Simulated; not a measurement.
Relaxed SnTe (rock salt):

```xyz
2
Lattice="0.0000 3.2046 3.2046 3.2046 0.0000 3.2046 3.2046 3.2046 0.0000" Properties=species:S:1:pos:R:3 pbc="T T T"
Te     0.0000     0.0000     0.0000
Sn     3.2046     3.2046     3.2046
```

Scan: atom 2 (Sn, nearest neighbour Te at 3.205 Å; its periodic images, 4.5 Å or more away, move with it) is displaced towards the nearest neighbour, direction (0.000, 0.000, 1.000) in Cartesian axes, by s. The other atoms stay.

All values below come from PBE (plane waves to 420 eV, PAW, scalar-relativistic). k mesh 10×10×10 (Γ-centred), Fermi-Dirac smearing 0.05 eV. The energy includes the smearing's −TS. SnTe was relaxed with its symmetry unable to fall. Spin-orbit coupling is left out, though Te is heavy. The PAW data are the program's earlier set. The zero of ΔE is the undisplaced structure.

Q: Give the computed ΔE (meV/cell) at s (Å) = -0.320, -0.256, -0.128, 0.064, 0.320.

A: 
```
s (Å)   ΔE (meV/cell)
------  -------------
-0.320           31.1
-0.256           10.9
-0.128           -0.8
0.064            -0.5
0.320            31.1
```

(For displaced atoms, the force is minus the slope of the energy, and its curvature is a force constant, which sets phonon frequencies.)
